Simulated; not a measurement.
WP₄Si₂:
```
CELL_PARAMETERS angstrom
      3.47769     0.00000     0.00000
     -1.73885     3.01177     0.00000
      0.00000     0.00000    45.00000
ATOMIC_POSITIONS crystal
  P  0.33333 0.66667 0.39590
  Si 0.66667 0.33333 0.41858
  P  0.66667 0.33333 0.46841
  W  0.00000 0.00000 0.50000
  P  0.66667 0.33333 0.53159
  Si 0.66667 0.33333 0.58142
  P  0.33333 0.66667 0.60410
```
The layer is periodic in x and y and isolated along z.

Relaxed with PBE. Special points in fractions of this cell's reciprocal vectors: Γ (0.000, 0.000, 0.000); M (0.500, 0.000, 0.000); K (0.333, 0.333, 0.000).

Question: List the band energies nearest the valence-band maximum at these points for the unnamed program at the PBE with spin–orbit coupling level (PAW).

Answer: In eV from the valence-band maximum; about four levels below and three above (degenerate sets whole), none deeper than 8.9 eV; points with the same levels are listed once.

```
k                    below                above
-  -----------------------  -------------------
Γ  -1.37 -1.37 -0.57 -0.57  2.24 2.24 2.29 2.29
M  -1.47 -1.47 -1.26 -1.26  0.94 0.94 1.02 1.02
K   -2.19 -2.19 -0.44 0.00       0.28 0.29 1.13
```

Space group P-6m2 (MA2Z4 (prismatic core, outer Z over the empty site)-type). The layer was typed in or built on a layer type; whether it exists free-standing was not checked. Symmetry was held in the PBE relaxation; its stability against distortions is not shown here. The run is not spin-polarised.

Potentials: the later of the program's two PAW sets.
